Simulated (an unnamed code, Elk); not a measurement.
# Core-level binding energy of Cs in elemental Cs

```
CELL_PARAMETERS angstrom
6.15431 0.00000 0.00000
0.00000 6.15431 0.00000
0.00000 0.00000 6.15431
ATOMIC_POSITIONS crystal
Cs 0.00000 0.00000 0.00000
Cs 0.50000 0.50000 0.50000
```

The cell is held at a set volume and isn't relaxed, so it needn't be at zero pressure.

All numbers are PBE results (scalar-relativistic) from Elk 11.2.3 (with local patches), with a Γ-centred 4×4×4 k mesh, Fermi–Dirac smearing of 0.082 eV, R·Kmax = 7, lmax = 8, sphere radii Cs 3.08 bohr, no spin polarisation. Methods: all-electron APW+lo with Dirac cores.

Spin–orbit coupling is left out of the bands (the Dirac cores keep it), which matters for the heavy atoms. Elk's basis wasn't converged run by run.

Part or all of an electron is taken from a core state of atom 1 (Cs) and put into the lowest empty bands, so the cell stays neutral. The hole repeats at 6.2 Å and is shared by both spins, which makes its energy higher than that of a spin-polarised hole, most of all for deep s shells.

```
         hole  ground-state level below the Fermi level (eV)  ΔE per electron (eV)  level below the new Fermi level (eV)  valence charge drawn into the sphere (e)
0.50 in 3d5/2                                         698.95                709.89                                721.25                                     0.220
1.00 in 3d5/2                                         698.95                721.12                                     ?                                         ?
```

(1) Fill in "valence charge drawn into the sphere (e)" for the row "1.00 in 3d5/2".

(2) What belongs in the row "1.00 in 3d5/2", column "level below the new Fermi level (eV)"?

(3) Which two entries should agree by Slater's transition-state argument, and do they?

(4) What does the unnamed code give on PAW files with a hole dataset, in the same cell and mesh (cutoff 420 eV, files made under PBE, valence without spin)?

(5) Replace the atom by Ba (the equivalent core). How alike is the screening?

Results:

(1) 0.478.

(2) 743.69.

(3) The level at half a hole and the energy of the whole hole: 721.25 against 721.12 eV, a difference of 0.13 eV. The whole hole costs 22.2 eV more than the depth of the ground-state level.

(4) 3d 726.05 eV. For p, d and f shells these are weighted means of the spin–orbit lines, which lie above the line of higher j. 

(5) The sphere gains 0.488 e over the ground state, against 0.478 e of valence charge with the whole hole.

Wall-clock times with 2 atoms in the input: unnamed code, 3.9 s, on one thread of Intel Xeon Platinum 8488C (Sapphire Rapids). The times give a sense of scale. The hosts were shared, so the times are rough. The unnamed code was a development build.
